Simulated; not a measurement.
Crystals of one space group, with the same sites and like axis ratios (Cmcm), relaxed and computed with r²SCAN in a plane-wave PAW code.

```
crystal  a (Å)  V (Å³/atom)  ΔH_f (eV/atom)  spin order, net moment (μB/atom)
-------  -----  -----------  --------------  --------------------------------
AlCo     2.672        12.49           -0.17           ferromagnetic; net 0.61
CoW      2.683        13.02            0.26           ferromagnetic; net 0.38
RuW      2.807        15.05            0.20                not spin-polarised
TaW      3.052        17.57            0.56                not spin-polarised
```

Spin orders computed, not proven ground states: AlCo, Cmcm (Al on 4c, Co on 4c) ferromagnetic; CoW, Cmcm (W on 4c, Co on 4c) ferromagnetic. Typed or built starts, not in the databases checked: AlCo, Cmcm (Al on 4c, Co on 4c); CoW, Cmcm (W on 4c, Co on 4c); RuW, Cmcm (W on 4c, Ru on 4c); TaW, Cmcm (Ta on 4c, W on 4c). All cells were relaxed under the symmetry of their starts (and spin orders); stability against distortions was not tested throughout. Rows with no word on spin ran without spin polarisation. Spin–orbit coupling is left out wherever it is not named.

Potentials: the later of the program's two PAW sets.

Formation energies count from the lowest solids of the elements computed at the same level, not from gases.
